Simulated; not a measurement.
Zone-centre modes in Mg$_{2}$H$_{2}$O$_{3}$

All numbers below come from an electronic-structure code, DFT PBE+D3(BJ), scalar-relativistic, plane waves, PAW. Settings: plane waves to 420 eV, k-mesh 9×9×4 (Γ-centred), Gaussian smearing 0.05 eV. No spin polarisation.

The starting cell (relaxed at this level; it needn't be the usual structure):

```xyz
7
Lattice="3.0674 0.0000 0.0000 -1.5337 2.6564 0.0000 0.0000 0.0000 7.2786" Properties=species:S:1:pos:R:3 pbc="T T T"
Mg    1.5337    0.8855    6.0599
Mg    0.0000    1.7709    1.2187
H     0.0000    1.7709    4.0399
H     1.5337    0.8855    3.2387
O     0.0000    1.7709    5.0058
O     1.5337    0.8855    2.2728
O     0.0000    0.0000    0.0000
```

Harmonic modes by finite displacements of 0.02 Å, without the LO–TO term.

**Question.** At this geometry, is the structure stable against these modes?

**Answer.** Yes: no mode is imaginary beyond 10 cm⁻¹, and only the three translations lie near zero.

**Question.** List the wavenumbers in cm⁻¹.

**Answer.** 0, 0, 0, 145, 145, 250, 250, 291, 315, 315, 369, 369, 372, 372, 464, 520, 593, 704, 704, 3720, 3768.

Cost: 1 run of about 0.63 core-minutes, on Intel Xeon 6975P-C (Granite Rapids) (shared hosts).